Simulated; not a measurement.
**Question.** Each is relaxed and computed with plane-wave PAW r²SCAN. Which is the only metal?
(A) AlInSb2, P-4m2 (Al on 1a, In on 1c, Sb on 2g)
(B) SrBiIO2, Cmcm (Sr on 4c, Bi on 4c, I on 4c, O on 8e)
(C) InSb, Cmcm (In on 4c, In on 8f, Sb on 4c, Sb on 8f)
(D) ZnInGaO4, R3m (Pearson symbol hR7)

**Answer.** C, InSb, Cmcm (In on 4c, In on 8f, Sb on 4c, Sb on 8f). InSb: metal; AlInSb2: gap 0.95 eV (direct); SrBiIO2: gap 3.34 eV (indirect); ZnInGaO4: gap 1.77 eV (direct). Not the usual ambient phase: InSb, Cmcm (In on 4c, In on 8f, Sb on 4c, Sb on 8f). Standing as an ambient phase not checked: AlInSb2, P-4m2 (Al on 1a, In on 1c, Sb on 2g); SrBiIO2, Cmcm (Sr on 4c, Bi on 4c, I on 4c, O on 8e). Perhaps ordered models of mixed-site phases: ZnInGaO4, R3m (Ga and Zn share sites in the real crystal); AlInSb2, P-4m2 (Al on 1a, In on 1c, Sb on 2g). All cells were relaxed under the symmetry of their starts (and spin orders); stability against distortions was not tested throughout. Spin–orbit coupling is left out wherever it is not named.

Potentials: the later of the program's two PAW sets.
